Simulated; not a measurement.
Relaxed-ion elastic tensor of Na2S (anti-fluorite, Fm-3m) in GPa (Voigt order), PBE in a plane-wave PAW code; density 1.83 g/cm³, 23.61 Å³ per atom.

```
53.7  15.3  15.3   0.0   0.0   0.0
15.3  53.7  15.3   0.0   0.0   0.0
15.3  15.3  53.7   0.0   0.0   0.0
 0.0   0.0   0.0  17.4   0.0   0.0
 0.0   0.0   0.0   0.0  17.4   0.0
 0.0   0.0   0.0   0.0   0.0  17.4
```

Task: Is the crystal mechanically stable?

Result: Yes: the smallest eigenvalue of C is 17.4 GPa.

Task: Work out the Voigt, Reuss and Hill averages.

Result: K_V = 28.1, K_R = 28.1, K_H = 28.1; G_V = 18.1, G_R = 18.1, G_H = 18.1 GPa.

Task: Give Young's modulus, Poisson's ratio, Pugh's ratio and the universal anisotropy index.

Result: E = 9KG/(3K + G) = 44.7 GPa; ν = 0.24; K/G = 1.55 (brittle by the Pugh limit of 1.75); A_U = 5G_V/G_R + K_V/K_R − 6 = 0.01.

Task: Estimate the sound speeds and the Debye temperature.

Result: v_l = √((K + 4G/3)/ρ) = 5340 m/s, v_t = √(G/ρ) = 3140 m/s, mean 3480 m/s; Θ = (h/k)(3n/4πV)^(1/3) v_m = 362 K.

Task: Give the Zener ratio and Young's modulus along [100], [110] and [111].

Result: A = 2C44/(C11 − C12) = 0.90; 1/E = S11 − 2(S11 − S12 − S44/2)Γ with Γ = 0, 1/4, 1/3 gives 46.9, 44.1, 43.2 GPa.

Task: Solve the Christoffel equation for the three sound speeds along [100], [110], [111].

Result: Eigenvalues of C_ijkl n_j n_l equal ρv². In km/s, slowest first: [100] 3.08, 3.08, 5.42; [110] 3.08, 3.24, 5.33; [111] 3.19, 3.19, 5.29.

Symmetry was held in the PBE relaxation; phonons on a q-mesh show no instability.

Potentials: the later of the program's two PAW sets.
